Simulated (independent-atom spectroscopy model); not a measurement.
## InCo₃N: microprobe k-ratios

Material: InCo₃N, density 9.054 g/cm³ (from a DFT-relaxed cell). k-ratios are calculated against notional pure-element standards by Monte Carlo with 8000 tracks; absorption is included, secondary fluorescence is not, and H to Be give no line. Absorption of lines under 1 keV comes from tables that are poor there, so their k-ratios are uncertain by tens of per cent; lines near an edge of the matrix are ill-defined too.

Input settings:

```yaml
task: "epma"
elements: ["In", "Co", "N"]
counts: [1, 3, 1]
density: 9.054   # g/cm^3
beam_energy: 15.0   # keV
take_off_angle: 40   # deg
```

Beam 15 keV at normal incidence, take-off angle 40°.

| line | mass share (%) | k-ratio | k / mass fraction | escaping fraction | mean depth (nm) |
| --- | --- | --- | --- | --- | --- |
| In Lα | 37.6 | 0.342 | 0.91 | 0.90 | 170 |
| Co Kα | 57.8 | 0.583 | 1.01 | 0.97 | 140 |
| N Kα | 4.6 | 0.0306 | 0.67 | 0.30 | 210 |

Run: 0.78 s of CPU time on 1 thread of Intel(R) Xeon(R) Processor @ 2.60GHz (shared host), peak memory 0.87 GiB. The time includes the standards where they had not yet been cached.
